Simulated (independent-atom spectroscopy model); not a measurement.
Calculated: angle-resolved photoelectron peak ratio of a uniform film on a substrate, with effective attenuation lengths from TPP-2M inelastic mean free paths (nominal band gaps) corrected for elastic scattering by the single-scattering albedo, Dirac-Hartree-Slater cross sections, magic-angle geometry in the dipole approximation. Angles are from the surface normal. Film GaN (5.48 g/cm³) on GaAs (5.32 g/cm³), photon energy 5414.7 eV, peaks N 1s (film) and As 2p3/2 (substrate).

Attenuation lengths: 6.73 nm for the film peak in the film, 5.63 nm for the substrate peak in the film and 6.23 nm in the substrate.

Q: The model is R = R∞·[1 − exp(−d/(L_f cos θ))]/exp(−d/(L_s cos θ)), with L_f and L_s the lengths of the film and substrate peaks in the film, and R∞ = 0.1089 the ratio of the two bulk signals. How thick is the film?

| emission angle (°) | film/substrate ratio |
| --- | --- |
| 0 | 0.0152 |
| 10 | 0.0155 |
| 20 | 0.0163 |
| 30 | 0.0178 |
| 40 | 0.0204 |
| 45 | 0.0224 |
| 50 | 0.0249 |
| 55 | 0.0284 |

A: d = 0.86 nm. At normal emission 1 − exp(−d/L_f) = 0.120 and exp(−d/L_s) = 0.858, which gives R ≈ 0.0152.
